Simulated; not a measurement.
**Alloying K with Ag**

The calculation used DFT PBEsol, scalar-relativistic, plane waves, PAW. (420 eV cutoff, 6×6×6 k-mesh, Gaussian smearing of 0.10 eV, no spin polarisation)

The relaxed crystal:

```
CELL_PARAMETERS angstrom
0.00000 6.57927 -6.57927
6.57927 6.57927 0.00000
6.57927 0.00000 -6.57927
ATOMIC_POSITIONS crystal
K 0.50000 0.00000 0.50000
K 0.50000 0.50000 0.50000
K 0.00000 0.00000 0.50000
K 0.00000 0.50000 0.50000
K 0.50000 0.00000 0.00000
K 0.50000 0.50000 0.00000
K 0.00000 0.00000 0.00000
K 0.00000 0.50000 0.00000
```

Ag takes some of the 8 K sites (atoms counted from 1 in the order above); cell and atoms are relaxed within the symmetry of each ordered start. In these cells symmetry holds every atom in place, which can leave the energies too high. The mixing energy is per mixed site over the two end members in this structure and cell, which needn't be the stable phases, so a gain doesn't show that the mixture is stable. These are small ordered cells, not random alloys.

End members: K at 71.20 Å³/atom and Ag at 16.66 Å³/atom.

Task: Do K and Ag mix with a gain or a cost in energy here?

Result: With a cost in all cells computed: 179.7 meV/site at x = 0.250 (sites 7 8), 179.9 meV/site at x = 0.250 (sites 1 8), 335.8 meV/site at x = 0.375 (sites 1 3 4), 221.0 meV/site at x = 0.500 (sites 1 3 6 8), 348.3 meV/site at x = 0.500 (sites 2 4 5 6), 346.4 meV/site at x = 0.750 (sites 1 2 4 5 7 8).

Task: How well does Vegard's rule hold for the volume?

Result: The excess over the straight line is -22.70 % at x = 0.250, -23.49 % at x = 0.250, -23.09 % at x = 0.375, -27.91 % at x = 0.500, -33.90 % at x = 0.500, -30.95 % at x = 0.750.

Timing: 8 of the runs behind this (PBEsol cell relaxation; inputs of 8 atoms) took 10 s to 6.2 min of wall time each (median 82 s), on one thread (processor not recorded). The program was a development build.
